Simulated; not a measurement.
ZnSnN2 in space group R-3m (No. 166; Zn on 3a, Sn on 3b, N on 6c), DFT-PBEsol with PAW potentials. The conduction-band minimum lies at F, with 3 equivalent valleys. Second derivatives d²E/dk² of the lowest band at one valley (eV·Å²), along Cartesian directions:

```tsv
direction	d²E/dk²
[100]	23.54
[010]	29.52
[001]	21.86
[110]	21.35
[101]	14.93
[011]	21.20
```

Question: Find the principal effective masses, the density-of-states mass and the conductivity mass.

Answer: Off-diagonal terms follow from H_xy = H[110] − (H_xx + H_yy)/2, and m*/mₑ = 7.620 eV·Å² over each eigenvalue: 0.23, 0.25, 0.62. One valley's DOS mass (m₁m₂m₃)^(1/3) = 0.33, conductivity mass 3/(Σ 1/mᵢ) = 0.31 mₑ.

Question: What effective density of states Nc follows at 300 K for parabolic valleys?

Answer: Nc = 2.509e19 × 3 × (0.33)^(3/2) ≈ 1.4e19 cm⁻³.

The start of the workflow was typed in or built on a structure type; neither database checked (COD, Materials Project) lists it. Its standing as an ambient phase is unchecked. The cell was relaxed with PBEsol under the symmetry of its start. At this level the phase is mechanically unstable. Its formation energy is positive at this level, so the cell may be metastable or incomplete. Spin–orbit coupling is left out wherever it is not named.

Potentials: the earlier of the program's two PAW sets. The files were generated under PBE; for other functionals the program regenerates the frozen cores, and for LDA and PBEsol the local potential too.

Edges and masses are those of Kohn–Sham bands, whose gap is no quasiparticle gap.
